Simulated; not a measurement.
Consider the following.

RbHO:
```cif
data_H2O2Rb2
_chemical_formula_sum 'Rb2 H2 O2'
_space_group_name_H-M_alt 'P21/m'
_space_group_IT_number 11
_space_group_name_Hall '-P 2yb'
_cell_length_a 4.14679
_cell_length_b 4.11889
_cell_length_c 5.95812
_cell_angle_alpha 90.000
_cell_angle_beta 104.423
_cell_angle_gamma 90.000
loop_
_atom_site_label
_atom_site_type_symbol
_atom_site_symmetry_multiplicity
_atom_site_Wyckoff_symbol
_atom_site_fract_x
_atom_site_fract_y
_atom_site_fract_z
_atom_site_occupancy
Rb1 Rb 2 e 0.17431 0.25000 0.28988 1
H1 H 2 e 0.52515 0.75000 0.07806 1
O1 O 2 e 0.32552 0.25000 0.76724 1
```

This is the PBEsol-relaxed structure.

Task: All from PBEsol in a plane-wave PAW code, unless another level is named. Predict the formation energy from the elements (no fitted shifts).

Result: -1.30 eV/atom.

Task: Predict the hole effective mass with spin–orbit coupling.

Result: 0.91, 2.4, 9.0 mₑ (principal values).

Task: Next, the gap with spin–orbit coupling?

Result: 3.20 eV.

Space group P2_1/m. The workflow started from a Materials Project entry (that database holds measured and hypothetical structures alike); the Crystallography Open Database copy checked does not list it. Its standing as an ambient phase is unchecked. The PBEsol relaxation kept the symmetry of its start; whether a distortion lowers the energy is not shown. The references are the lowest solids computed at this level, not always the standard phases (solids in place of the gases). Scalar-relativistic: spin–orbit coupling is off unless named, which matters more the heavier the elements.

Potentials: the later of the program's two PAW sets.
